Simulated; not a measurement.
K₃BrO:
```xyz
5
Lattice="5.1910 0.0000 0.0000 0.0000 5.1910 0.0000 0.0000 0.0000 5.1910" Properties=species:S:1:pos:R:3 pbc="T T T"
K      0.0000     0.0000     2.5955
K      2.5955     0.0000     0.0000
K      0.0000     2.5955     0.0000
Br     2.5955     2.5955     2.5955
O      0.0000     0.0000     0.0000
```

Relaxed with r²SCAN. Special points in fractions of this cell's reciprocal vectors: Γ (0.000, 0.000, 0.000); X (0.000, 0.500, 0.000); M (0.500, 0.500, 0.000); R (0.500, 0.500, 0.500).

Question: List the band energies nearest the valence-band maximum at these points for r²SCAN (plane waves, PAW).

Answer: In eV from the valence-band maximum; about four levels below and three above (degenerate sets whole), none deeper than 8.9 eV; points with the same levels are listed once.

```csv
k,below,above
Γ,-3.90 -3.90 -3.90 0.00 0.00 0.00,1.36 3.01 3.01
X,-3.96 -3.96 -0.80 -0.11 -0.11,2.88 3.95 4.16
M,-4.01 -0.83 -0.83 -0.20,4.12 4.42 5.25 5.25
R,-4.08 -4.08 -4.08 -1.00 -1.00 -1.00,4.29 4.29 4.29
```

Space group Pm-3m (anti-perovskite). The workflow started from a Materials Project entry (that database holds measured and hypothetical structures alike); the Crystallography Open Database copy checked does not list it. Its standing as an ambient phase is unchecked. The r²SCAN relaxation kept the symmetry of its start; its stability against distortions is not shown here. Spin–orbit coupling is left out wherever it is not named.

Potentials: the later of the program's two PAW sets.
